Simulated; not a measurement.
SiO₂:
Space group P3₂21 (No. 154); a = b = 4.9483 Å, c = 5.4413 Å, α = β = 90.00°, γ = 120.00°

```json
[
 {"atom": "Si", "site": "3a", "symmetry": ".2.", "x": "0.5297", "y": "0.5297", "z": "0.0000"},
 {"atom": "O", "site": "6c", "symmetry": "1", "x": "0.2671", "y": "0.4125", "z": "0.2146"}
]
```

Relaxed with PBEsol.

Give the optical modes at the zone centre with their infrared activity from DFPT, PBEsol in a plane-wave PAW code.

Transverse frequencies, without the LO–TO term; a row sums one degenerate level.

```
ω (cm⁻¹)  degeneracy  IR ((D/Å)²/amu)     activity  symmetry
--------  ----------  ---------------  -----------  --------
121                2             0.00  IR-inactive         E
197                1             0.00  IR-inactive        A1
248                2             0.40           IR         E
335                1             0.00  IR-inactive        A1
340                1             4.62           IR        A2
370                2             5.78           IR         E
421                2            16.00           IR         E
441                1             0.00  IR-inactive        A1
465                1             8.62           IR        A2
675                2             1.22           IR         E
757                1             3.42           IR        A2
776                2             6.77           IR         E
1044               2            85.16           IR         E
1051               1            44.81           IR        A2
1061               1             0.00  IR-inactive        A1
1135               2             1.08           IR         E
```

How high does the top mode go among those that the LO–TO term moves?

1204 cm⁻¹ for q along x, 1204 cm⁻¹ for q along y, 1213 cm⁻¹ for q along z.

Space group P3_221. The cell was relaxed with PBEsol under the symmetry of its start; phonons on a q-mesh show weakly imaginary modes.

Potentials: the earlier of the program's two PAW sets. The files were generated under PBE; for other functionals the program regenerates the frozen cores, and for LDA and PBEsol the local potential too.
